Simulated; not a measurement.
CsCaH3:
```
CELL_PARAMETERS angstrom
      4.54054     0.00000     0.00000
      0.00000     4.54054     0.00000
      0.00000     0.00000     4.54054
ATOMIC_POSITIONS crystal
  Cs 0.00000 0.00000 0.00000
  Ca 0.50000 0.50000 0.50000
  H  0.50000 0.00000 0.50000
  H  0.00000 0.50000 0.50000
  H  0.50000 0.50000 0.00000
```

Relaxed with PBEsol. Special points in fractions of this cell's reciprocal vectors: Γ (0.000, 0.000, 0.000); X (0.000, 0.500, 0.000); M (0.500, 0.500, 0.000); R (0.500, 0.500, 0.500).

**Question.** List the band energies nearest the valence-band maximum at these points for DFT-PBEsol with PAW potentials.

**Answer.** In eV from the valence-band maximum; about four levels below and three above (degenerate sets whole), none deeper than 8.9 eV; points with the same levels are listed once.

| k | below | above |
|---|---|---|
| Γ | -6.83 -6.83 -6.83 -2.90 -0.79 -0.79 | 5.58 5.58 5.58 |
| X | -6.79 -6.79 -1.22 -0.94 -0.50 | 4.73 5.36 5.36 |
| M | -6.73 -1.61 0.00 0.00 | 2.88 4.34 4.34 |
| R | -7.17 -7.17 -7.17 -0.69 -0.69 -0.69 | 4.67 4.67 4.67 |

Space group Pm-3m (cubic perovskite). The workflow started from a Materials Project entry (that database holds measured and hypothetical structures alike); the Crystallography Open Database copy checked does not list it. Whether it is the stable phase at ambient conditions was not checked. The cell was relaxed with PBEsol under the symmetry of its start; whether a distortion lowers the energy is not shown. Scalar-relativistic: spin–orbit coupling is off unless named, which matters more the heavier the elements.

Potentials: the later of the program's two PAW sets.
